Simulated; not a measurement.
Given:

TePd:
```cif
data_Pd2Te2
_chemical_formula_sum 'Te2 Pd2'
_space_group_name_H-M_alt 'P 1'
_space_group_IT_number 1
_cell_length_a 4.18461
_cell_length_b 4.18461
_cell_length_c 5.73336
_cell_angle_alpha 90.000
_cell_angle_beta 90.000
_cell_angle_gamma 120.000
loop_
_space_group_symop_operation_xyz
  'x, y, z'
loop_
_atom_site_label
_atom_site_type_symbol
_atom_site_fract_x
_atom_site_fract_y
_atom_site_fract_z
_atom_site_occupancy
Te1 Te 0.33333 0.66667 0.25000 1
Te2 Te 0.66667 0.33333 0.75000 1
Pd1 Pd 0.00000 0.00000 0.00000 1
Pd2 Pd 0.00000 0.00000 0.50000 1
```

This is the r²SCAN-relaxed structure.

Problem. All from DFT-r²SCAN with PAW potentials, unless another level is named. Estimate the electronic character.

Solution. metallic (no gap).

Problem. Predict the formation energy from the elements (no fitted shifts).

Solution. -0.36 eV/atom.

Problem. What about the density of states at the Fermi level?

Solution. 0.46 states/eV per atom (mean over ±0.08 eV).

Space group P6_3/mmc (NiAs type). The workflow started from a Materials Project entry (that database holds measured and hypothetical structures alike); the Crystallography Open Database files this formula in space group No. 194, but the cells were not matched. Its standing as an ambient phase is unchecked. The r²SCAN relaxation kept the symmetry of its start; whether a distortion lowers the energy is not shown. No spin polarisation was allowed. The references are the lowest solids computed at this level, not always the standard phases. Spin–orbit coupling is left out wherever it is not named.

Potentials: the later of the program's two PAW sets.
